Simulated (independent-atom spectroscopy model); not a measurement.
Ion backscattering of NdGe₂Rh

Material: NdGe₂Rh, density 8.13 g/cm³ (from a DFT-relaxed cell). Simulated ion backscattering from a thin film (Rutherford cross sections with L'Ecuyer screening, mean atomic weights, no energy loss or resonances); ideal resolution, and atoms about as light as the ion give no peak.

Input settings:

```yaml
task: "rbs"
elements: ["Nd", "Ge", "Rh"]
counts: [1, 2, 1]
density: 8.13   # g/cm^3
ion: "He"
ion_energy: 2.0   # MeV
scattering_angle: 170   # deg
```

Conditions: 2 MeV ⁴He ions, scattering angle 170°.

```csv
energy (keV),assignment,relative intensity,kinematic factor,cross section (b/sr)
1607,Ge,57.0,0.8033,1.33
1714,Rh,56.4,0.8569,2.64
1791,Nd,100.0,0.8957,4.67
```

Task: How do the shares of the listed intensity compare with the atomic fractions?

Result: Nd: 46.9 % of the intensity, 25.0 % of the atoms; Ge: 26.7 % of the intensity, 50.0 % of the atoms; Rh: 26.4 % of the intensity, 25.0 % of the atoms. The Rutherford cross section grows roughly as Z².
